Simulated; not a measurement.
Starting cell, hypothetical YbSi$_{2}$ (fluorite):

```yaml
crystal:
  lattice:
    - [0.00000, 3.21574, 3.21574]
    - [3.21574, 0.00000, 3.21574]
    - [3.21574, 3.21574, 0.00000]
  atoms:
    - { symbol: Yb, position: [0.00000, 0.00000, 0.00000] }
    - { symbol: Si, position: [0.25000, 0.25000, 0.25000] }
    - { symbol: Si, position: [0.75000, 0.75000, 0.75000] }
```

In this cell atom 1 (Yb, nearest neighbour Si at 2.785 Å; its periodic images, 4.5 Å or more away, move with it) is moved by s towards the nearest neighbour, unit vector (-0.577, -0.577, -0.577); all other atoms and the cell stay fixed.

Level of theory: r2SCAN (plane waves to 500 eV, PAW, scalar-relativistic). k mesh 10×10×10 (Γ-centred), Fermi-Dirac smearing 0.05 eV. E stands for the smeared free energy. Left out: 2 of 11 points, with atoms too close for the PAW data. With partly filled bands, energies and forces of such displacements shift with the k mesh and the smearing. YbSi2 is run without spin polarisation. YbSi2 was placed on the fluorite prototype; in this space group it isn't among the measured cells at hand, so it is a hypothetical phase, unless it forms under other conditions. YbSi2 was relaxed with its symmetry unable to fall. The f-shell state is unchecked: a lower one may exist. ΔE is measured from the undisplaced structure. The last digit holds for this mesh only.

| s (Å) | ΔE (meV/cell) |
|---|---|
| -0.448 | 1057.8 |
| -0.336 | 563.4 |
| -0.224 | withheld |
| -0.112 | 58.6 |
| 0.000 | 0.0 |
| 0.112 | 58.6 |
| 0.224 | withheld |
| 0.336 | 563.4 |
| 0.448 | 1057.8 |

Fit an even polynomial form (powers 2, 4) to the given rows and predict ΔE at s = 0.224.

Least squares on the 7 given rows: ΔE = (4630)·s² + (3189)·s⁴, in meV/cell with s in Å; root-mean-square residual 0.05 meV/cell. At 0.224 the fit gives 240.3 meV/cell; the calculation gives 240.4 meV/cell, so the interpolation is off by -0.1 (-0.0 %). The quadratic term alone would give 232.3 meV/cell.

(For displaced atoms, the force is minus the slope of the energy, and its curvature is a force constant, which sets phonon frequencies.)
